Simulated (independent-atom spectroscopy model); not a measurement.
Calculated thin-foil intensities (RBEB ionisation, xraylib yields and rates) for an ideal detector. Only a fixed set of main lines is modelled (Kα, Kβ; from Sc Lℓ, Lη, Lα, Lβ1-4,6,15, Lγ1-3; from Gd Mα and Mβ, which are rough), and Siegbahn partners within 80 eV are merged at their weighted mean. Lines under 0.5 % are left out. Conditions: 300 keV beam, spectrum up to 40 keV.

Question: Which composition gives this spectrum?

| energy (keV) | relative intensity |
| --- | --- |
| 0.678 | 6.9 |
| 0.693 | 1.8 |
| 0.776 | 78.8 |
| 0.791 | 22.6 |
| 0.866 | 4.4 |
| 4.453 | 1.1 |
| 5.031 | 26.9 |
| 5.489 | 11.9 |
| 5.497 | 1.8 |
| 5.593 | 2.7 |
| 5.851 | 4.4 |
| 6.327 | 2.0 |
| 6.610 | 1.1 |
| 6.925 | 100.0 |
| 7.649 | 13.5 |
| 35.550 | 1.9 |
| 36.026 | 3.4 |

In this model the signal per atom, relative to the largest, is 1.00 for the peak at 6.925, 0.942 for the peak at 5.031.

A. PrCo₅
B. Pr₃Co
C. Pr₂Co₇
D. Pr₂Co₁₇

Answer: C. Assignments: 0.678 Co Lℓ, 0.693 Co Lη, 0.776 Co Lα1,2, 0.791 Co Lβ1, 0.866 Co Lβ3,4, 4.453 Pr Lℓ, 5.031 Pr Lα1,2, 5.489 Pr Lβ1, 5.497 Pr Lβ4, 5.593 Pr Lβ3, 5.851 Pr Lβ2,15, 6.327 Pr Lγ1, 6.610 Pr Lγ2,3, 6.925 Co Kα1,2, 7.649 Co Kβ1,3, 35.550 Pr Kα2, 36.026 Pr Kα1. Intensity over signal per atom gives Co 100.0/1.00 ≈ 100, Pr 26.9/0.942 ≈ 29, in the ratio 7 : 2.
